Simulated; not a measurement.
## Si with Nb replacing Si: do the settings matter for the field gradients?

This input was run with an electronic-structure code:

```yaml
crystal:
  lattice:
    - [0.0, 8.14068, 8.14068]
    - [8.14068, 0.0, 8.14068]
    - [8.14068, 8.14068, 0.0]
  atoms:
    - { symbol: Nb, position: [0.25, 0.25, 0.25] }
    - { symbol: Si, position: [0.25, 0.25, 0.5833333333] }
    - { symbol: Si, position: [0.25, 0.25, 0.9166666667] }
    - { symbol: Si, position: [0.25, 0.5833333333, 0.25] }
    - { symbol: Si, position: [0.25, 0.5833333333, 0.5833333333] }
    - { symbol: Si, position: [0.25, 0.5833333333, 0.9166666667] }
    - { symbol: Si, position: [0.25, 0.9166666667, 0.25] }
    - { symbol: Si, position: [0.25, 0.9166666667, 0.5833333333] }
    - { symbol: Si, position: [0.25, 0.9166666667, 0.9166666667] }
    - { symbol: Si, position: [0.5833333333, 0.25, 0.25] }
    - { symbol: Si, position: [0.5833333333, 0.25, 0.5833333333] }
    - { symbol: Si, position: [0.5833333333, 0.25, 0.9166666667] }
    - { symbol: Si, position: [0.5833333333, 0.5833333333, 0.25] }
    - { symbol: Si, position: [0.5833333333, 0.5833333333, 0.5833333333] }
    - { symbol: Si, position: [0.5833333333, 0.5833333333, 0.9166666667] }
    - { symbol: Si, position: [0.5833333333, 0.9166666667, 0.25] }
    - { symbol: Si, position: [0.5833333333, 0.9166666667, 0.5833333333] }
    - { symbol: Si, position: [0.5833333333, 0.9166666667, 0.9166666667] }
    - { symbol: Si, position: [0.9166666667, 0.25, 0.25] }
    - { symbol: Si, position: [0.9166666667, 0.25, 0.5833333333] }
    - { symbol: Si, position: [0.9166666667, 0.25, 0.9166666667] }
    - { symbol: Si, position: [0.9166666667, 0.5833333333, 0.25] }
    - { symbol: Si, position: [0.9166666667, 0.5833333333, 0.5833333333] }
    - { symbol: Si, position: [0.9166666667, 0.5833333333, 0.9166666667] }
    - { symbol: Si, position: [0.9166666667, 0.9166666667, 0.25] }
    - { symbol: Si, position: [0.9166666667, 0.9166666667, 0.5833333333] }
    - { symbol: Si, position: [0.9166666667, 0.9166666667, 0.9166666667] }
    - { symbol: Si, position: [0.1666666667, 0.1666666667, 0.1666666667] }
    - { symbol: Si, position: [0.1666666667, 0.1666666667, 0.5] }
    - { symbol: Si, position: [0.1666666667, 0.1666666667, 0.8333333333] }
    - { symbol: Si, position: [0.1666666667, 0.5, 0.1666666667] }
    - { symbol: Si, position: [0.1666666667, 0.5, 0.5] }
    - { symbol: Si, position: [0.1666666667, 0.5, 0.8333333333] }
    - { symbol: Si, position: [0.1666666667, 0.8333333333, 0.1666666667] }
    - { symbol: Si, position: [0.1666666667, 0.8333333333, 0.5] }
    - { symbol: Si, position: [0.1666666667, 0.8333333333, 0.8333333333] }
    - { symbol: Si, position: [0.5, 0.1666666667, 0.1666666667] }
    - { symbol: Si, position: [0.5, 0.1666666667, 0.5] }
    - { symbol: Si, position: [0.5, 0.1666666667, 0.8333333333] }
    - { symbol: Si, position: [0.5, 0.5, 0.1666666667] }
    - { symbol: Si, position: [0.5, 0.5, 0.5] }
    - { symbol: Si, position: [0.5, 0.5, 0.8333333333] }
    - { symbol: Si, position: [0.5, 0.8333333333, 0.1666666667] }
    - { symbol: Si, position: [0.5, 0.8333333333, 0.5] }
    - { symbol: Si, position: [0.5, 0.8333333333, 0.8333333333] }
    - { symbol: Si, position: [0.8333333333, 0.1666666667, 0.1666666667] }
    - { symbol: Si, position: [0.8333333333, 0.1666666667, 0.5] }
    - { symbol: Si, position: [0.8333333333, 0.1666666667, 0.8333333333] }
    - { symbol: Si, position: [0.8333333333, 0.5, 0.1666666667] }
    - { symbol: Si, position: [0.8333333333, 0.5, 0.5] }
    - { symbol: Si, position: [0.8333333333, 0.5, 0.8333333333] }
    - { symbol: Si, position: [0.8333333333, 0.8333333333, 0.1666666667] }
    - { symbol: Si, position: [0.8333333333, 0.8333333333, 0.5] }
    - { symbol: Si, position: [0.8333333333, 0.8333333333, 0.8333333333] }
total_charge: 2
kpoints:
  mp_grid: { grid: [2, 2, 2] }
scf:
  occupations: { method: fermi_dirac, width: 0.01 }
hamiltonian:
  xc: pbe
  pseudopotentials: { kind: paw }
output:
  forces: true
  stress: true
  populations: true
  efg: { quadrupole_moments_barn: { Nb: -0.32 }, contact_densities: true }
```

```sh
dft run input.yaml --threads 1 --pin off --max-ram 3072MiB --backend cpu --events-out ev --progress --plain --runs-dir out
```

It converged. Of its output the block on the nuclei alone is shown, without the SCF iterations, energies, forces and stress (one atom of each set):

```
--- PAW observables at the nuclei: V_zz in 10²¹ V/m², potentials from the cell's mean, atoms counted from 1 ---
  atom   1  Nb V_zz =    +0.000000   η = 0.0000   by run symmetry: forbidden   C_q = -0.0000 MHz
            electrostatic potential = -6132.334631 V   contact ρ = 540934.696494 e/Å³
  atom   2  Si V_zz =    +1.506582   η = 0.1654   by run symmetry: allowed
            electrostatic potential = -1358.527839 V   contact ρ = 12811.011956 e/Å³
  atom   5  Si V_zz =    -0.092338   η = 0.0000   by run symmetry: allowed
            electrostatic potential = -1358.679689 V   contact ρ = 12810.552409 e/Å³
  atom   9  Si V_zz =    +0.008512   η = 0.0000   by run symmetry: allowed
            electrostatic potential = -1358.696603 V   contact ρ = 12810.612253 e/Å³
  atom  15  Si V_zz =    +0.028438   η = 0.7475   by run symmetry: allowed
            electrostatic potential = -1358.701563 V   contact ρ = 12810.638642 e/Å³
  atom  28  Si V_zz =    -3.697241   η = 0.0000   by run symmetry: allowed
            electrostatic potential = -1359.329779 V   contact ρ = 12811.818650 e/Å³
  atom  30  Si V_zz =    +0.840166   η = 0.0583   by run symmetry: allowed
            electrostatic potential = -1358.611977 V   contact ρ = 12810.839526 e/Å³
  atom  32  Si V_zz =    +0.113192   η = 0.4655   by run symmetry: allowed
            electrostatic potential = -1358.682840 V   contact ρ = 12810.651685 e/Å³
  atom  41  Si V_zz =    +0.000000   η = 0.0000   by run symmetry: forbidden
            electrostatic potential = -1358.700623 V   contact ρ = 12810.654864 e/Å³
  atom  45  Si V_zz =    -0.030672   η = 0.0000   by run symmetry: allowed
            electrostatic potential = -1358.708447 V   contact ρ = 12810.634001 e/Å³
```

Task: Can these gradients be trusted, and how do they compare with a run on standard settings?

Result: Only as results of these settings. Against the standard input the change is `total_charge`: 1 → 2. A site carries the number of its first atom; V_zz in 10²¹ V/m².

| site | V_zz standard | η standard | V_zz here | η here |
| --- | --- | --- | --- | --- |
| Nb | 0.00 | – | 0.00 | – |
| Si2 | 1.33 | 0.09 | 1.51 | 0.17 |
| Si5 | -0.079 | 0.00 | -0.092 | 0.00 |
| Si9 | -0.034 | 0.00 | 0.009 | 0.00 |
| Si15 | -0.017 | 0.63 | 0.028 | 0.75 |
| Si28 | -3.84 | 0.00 | -3.70 | 0.00 |
| Si30 | 0.78 | 0.12 | 0.84 | 0.06 |
| Si32 | 0.11 | 0.37 | 0.11 | 0.47 |
| Si45 | -0.011 | 0.00 | -0.031 | 0.00 |

The largest change of V_zz along a kept axis is on Si2, from 1.33 to 1.51. In per cent, |V_zz| changes by -4 on Si (all sites that start above 2). On Si15 the largest principal value lies along another axis in the second run, so the two V_zz can't be compared directly. Other sites without a gradient aren't listed. The changed cell holds a charge of +2 on a uniform background, so it isn't the same centre. It has an odd number of electrons and no spin polarisation, so the extra carrier is shared by both spins and spread out, where a real one carries spin and can localise. SCF iterations: 8 and 7.

On the reference run: The run isn't spin-polarised, and a state with spin may lie lower. The defect repeats with the cell of 54 atoms, so it feels its images: sites between two images don't show the values beside a lone defect, and zeros or small values of η there can come from the images' arrangement. A uniform background compensates the cell's charge. The defect cell has no gap above 0.1 eV on its mesh, so the values can hang on the smearing and the k-mesh. Without spin–orbit coupling (the program notes it for Nb) the gradients can shift by some per cent, and by up to a factor of two, as the program warns. The neighbours have not yet relaxed around the defect (largest force 2.2 eV/Å), so a real crystal will differ.

Of two timed runs behind this (inputs of 54 atoms), the shorter took 61 s of wall time and the longer 68 s, on one thread of Arm Neoverse V2. The hosts were shared, so the times are rough. The program was a development build.
